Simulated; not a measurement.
BaTiO3 in space group R3m (No. 160; Ba on 3a, Ti on 3a, O on 9b) at seven volumes, r²SCAN (plane waves, PAW), shape and atoms relaxed at each. At the smallest volume the polar distortion vanished and the cell became cubic (Pm-3m); the other cells stayed R3m. One row is withheld.

```
V (Å³/atom)  P (GPa)
-----------  -------
11.856         15.31
12.247          8.76
12.638             ?
13.029          0.00
13.420         -3.06
13.810         -5.45
14.201         -7.32
```

Task: Fit the shown pressures and predict the withheld one.

Result: P = (3/2)B₀(x^(7/2) − x^(5/2))[1 + (3/4)(B′ − 4)(x − 1)] with x = (V₀/V)^(2/3). Least squares on the six rows gives V₀ = 13.024 Å³/atom, B₀ = 116 GPa, B′ = 7.28. Since the fit spans both the polar and the cubic structure, B₀ and B′ are effective values, not those of a single phase. At V = 12.638, x = 1.0203 and P = 3.89 GPa. The run itself gave 3.85 GPa.

This is a known low-temperature phase of the composition, computed here without thermal motion. The cell was relaxed with r²SCAN under the symmetry of its start; its stability against distortions is not shown here. The run is not spin-polarised. Spin–orbit coupling is left out wherever it is not named.

Potentials: the later of the program's two PAW sets.
